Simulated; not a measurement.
CdF2 (fluorite, Fm-3m) at seven volumes, DFT-PBE with PAW potentials, scaled uniformly. One row is withheld.

| V (Å³/atom) | P (GPa) | gap on the k-mesh (eV) |
|---|---|---|
| 12.488 | ? | ? |
| 12.900 | 6.72 | 3.17 |
| 13.312 | 3.08 | 3.05 |
| 13.723 | 0.01 | 2.94 |
| 14.135 | -2.56 | 2.84 |
| 14.547 | -4.73 | 2.74 |
| 14.958 | -6.54 | 2.64 |

Problem. Fit the shown pressures and predict the withheld one.

Solution. P = (3/2)B₀(x^(7/2) − x^(5/2))[1 + (3/4)(B′ − 4)(x − 1)] with x = (V₀/V)^(2/3). Least squares on the six rows gives V₀ = 13.725 Å³/atom, B₀ = 93.4 GPa, B′ = 4.79. At V = 12.488, x = 1.0650 and P = 11.07 GPa. The run itself gave 11.06 GPa.

Problem. Do the same for the gap.

Solution. A parabola in y = ln(V/V₀) gives E_g = 2.94 + (-3.6)y + (1)y² eV; at y = -0.0945 that is 3.29 eV. The run gave 3.29 eV.

The cell was relaxed with PBE under the symmetry of its start. Scalar-relativistic: spin–orbit coupling is off unless named, which matters more the heavier the elements.

Potentials: the later of the program's two PAW sets.
